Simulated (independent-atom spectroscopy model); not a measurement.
## X-ray reflectivity of Sc / Nb / Ta / SiO₂

Simulated: specular X-ray reflectivity by Parratt recursion with Névot-Croce roughness and Henke factors; no beam divergence or background; θ is the grazing angle of incidence, not 2θ. Photon energy 8047.8 eV; layers from the top.

```
layer  density (g/cm³)  thickness (nm)  roughness of its top (nm)
   Sc             2.83            46.6                       0.11
   Nb              7.6            21.8                       0.93
   Ta            15.34            18.7                       0.75
 SiO₂              2.2       substrate                       0.59
```

```tsv
θ (°)	log₁₀ R
0.06	-0.02
0.07	-0.02
0.08	-0.02
0.09	-0.03
0.1	-0.03
0.11	-0.03
0.12	-0.04
0.13	-0.04
0.14	-0.05
0.15	-0.05
0.16	-0.06
0.17	-0.07
0.18	-0.07
0.19	-0.09
0.2	-0.10
0.21	-0.12
0.22	-0.15
0.23	-0.21
0.24	-0.36
0.25	-0.81
0.26	-0.58
0.27	-0.47
0.28	-0.72
0.29	-1.75
0.3	-0.87
0.31	-0.50
0.32	-0.46
0.33	-0.59
0.34	-0.86
0.35	-0.90
0.36	-0.64
0.37	-0.54
0.38	-0.62
0.39	-0.99
0.4	-2.29
0.41	-1.80
0.42	-1.60
0.43	-1.00
0.44	-0.70
0.45	-0.67
0.46	-0.84
0.47	-1.20
0.48	-1.26
0.49	-1.19
0.5	-1.45
0.51	-1.73
0.52	-1.41
0.53	-1.32
0.54	-1.47
0.55	-1.60
0.56	-1.70
0.57	-1.78
0.58	-1.60
0.59	-1.43
0.6	-1.50
0.61	-1.91
0.62	-2.87
0.63	-2.19
0.64	-1.93
0.65	-2.12
```

The reflectivity stays below one half from 0.24° on. Away from its ends the grid shows 8 minima deeper than 0.02 in log₁₀ R, and log₁₀ R is -2.1 at 0.65°.
